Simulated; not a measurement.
BaC₂S₂N₂: computed property card

BaC₂S₂N₂:
```xyz
14
Lattice="5.3582 3.4284 0.0000 -5.3582 3.4284 0.0000 -0.3251 0.0000 8.7087" Properties=species:S:1:pos:R:3 pbc="T T T"
Ba    -0.2438     6.1405     6.5316
Ba    -0.0813     0.7163     2.1772
C     -1.4145     4.4413     3.4098
C      1.0895     2.4155     5.2989
C      1.2520     4.4413     0.9445
C     -1.5771     2.4155     7.7642
S      1.9195     3.6786     5.9168
S     -2.2445     3.1783     2.7919
S     -2.4071     3.6786     7.1463
S      2.0820     3.1783     1.5624
N     -0.8190     5.3716     3.8478
N      0.4939     1.4852     4.8609
N      0.6564     5.3716     0.5065
N     -0.9815     1.4852     8.2022
```

Space group C2/c (No. 15); conventional cell a = 10.7164 Å, b = 6.8569 Å, c = 8.7148 Å, α = γ = 90.00°, β = 92.14°.

Method: the unnamed program at the PBE level (PAW). Geometry: relaxed at this level of theory. Other levels are named where they apply.

Cell and energy:

```
Quantity                                                      Result
-----------------------------------------------------  -------------
Volume per atom                                             22.85 Å³
Density                                                   2.63 g/cm³
Formation energy from the elements (no fitted shifts)  -0.47 eV/atom
```

Electronic structure:

```
Property                                                                                                                                                           Result
----------------------------------------  -------------------------------------------------------------------------------------------------------------------------------
Band gap                                                                                                                                               3.93 eV (indirect)
Valence-band maximum                                                          off the standard path, at k = (0.375, -0.375, 0.427) in fractions of the reciprocal vectors
Conduction-band minimum                   on the Γ–C line, 75 % of the way from Γ (k = 0.260, 0.271, 0.000 in fractions of the reciprocal vectors) (4 equivalent valleys)
Smallest direct gap on the standard path                                                                                                                          4.02 eV
Electron effective mass                                                                                                               1.2, 1.8, 2.6 mₑ (principal values)
Hole effective mass                                                                                                                    1.4, 1.8, 15 mₑ (principal values)
```

Mechanics:

```
Quantity                              Result
----------------------------------  --------
Bulk modulus (Birch–Murnaghan fit)  16.1 GPa
Pressure derivative B′                   3.0
```

The first step of the workflow began from a Materials Project structure, measured or hypothetical; the Crystallography Open Database files this formula in space group No. 15, but the cells were not matched. Whether it is the stable phase at ambient conditions was not checked. The cell was relaxed with PBE under the symmetry of its start; its stability against distortions is not shown here. The references are the lowest solids computed at this level, not always the standard phases (solids in place of the gases). Scalar-relativistic: spin–orbit coupling is off unless named, which matters more the heavier the elements.

Potentials: the later of the program's two PAW sets.
